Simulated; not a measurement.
SiB6:
```
CELL_PARAMETERS angstrom
      3.03694     1.75338     4.05054
     -3.03694     1.75338     4.05054
      0.00000    -3.50675     4.05054
ATOMIC_POSITIONS crystal
  B  0.32788 0.01353 0.01353
  B  0.01353 0.32788 0.01353
  B  0.01353 0.01353 0.32788
  B  0.82305 0.27509 0.82305
  B  0.82305 0.82305 0.27509
  B  0.27509 0.82305 0.82305
  B  0.17695 0.72491 0.17695
  B  0.17695 0.17695 0.72491
  B  0.72491 0.17695 0.17695
  B  0.67212 0.98647 0.98647
  B  0.98647 0.67212 0.98647
  B  0.98647 0.98647 0.67212
  Si 0.59473 0.59473 0.59473
  Si 0.40527 0.40527 0.40527
```

Relaxed with r²SCAN. Special points in fractions of this cell's reciprocal vectors: Γ (0.000, 0.000, 0.000); T (0.500, 0.500, 0.500); H2 (0.708, 0.292, 0.500); H0 (0.500, -0.292, 0.292); L (0.500, 0.000, 0.000); S0 (0.396, -0.396, 0.000); S2 (0.604, 0.000, 0.396); F (0.500, 0.000, 0.500).

List the band energies nearest the Fermi level at these points for r²SCAN (plane waves, PAW).

In eV from the Fermi level; about four levels below and three above (degenerate sets whole), none deeper than 8.9 eV; points with the same levels are listed once.

```
k                           below                above
--  -----------------------------  -------------------
Γ   -1.40 -1.40 -0.51 -0.51 -0.49  0.88 0.88 5.10 5.10
T         -1.78 -1.03 -0.56 -0.56       0.14 0.36 0.36
H2        -1.14 -1.06 -0.16 -0.11       4.02 4.58 5.33
L         -0.72 -0.68 -0.38 -0.10       3.48 4.19 4.85
S0        -1.10 -0.33 -0.19 -0.10       3.66 4.86 4.86
F         -1.11 -0.88 -0.74 -0.13       0.29 3.57 4.89
```

Space group R-3m. The start of the workflow was typed in or built on a structure type; neither database checked (COD, Materials Project) lists it. COD files the formula under space group No. 221, so this cell is another polymorph or a model. Its standing as an ambient phase is unchecked. The r²SCAN relaxation began from a less symmetric rhombohedral arrangement, without mirror planes, and ended in R-3m; the cell's stability against distortions is not shown here. The volume moved by 18 % from the start of the relaxation.

Potentials: the earlier of the program's two PAW sets. The files were generated under PBE; for other functionals the program regenerates the frozen cores, and for LDA and PBEsol the local potential too.
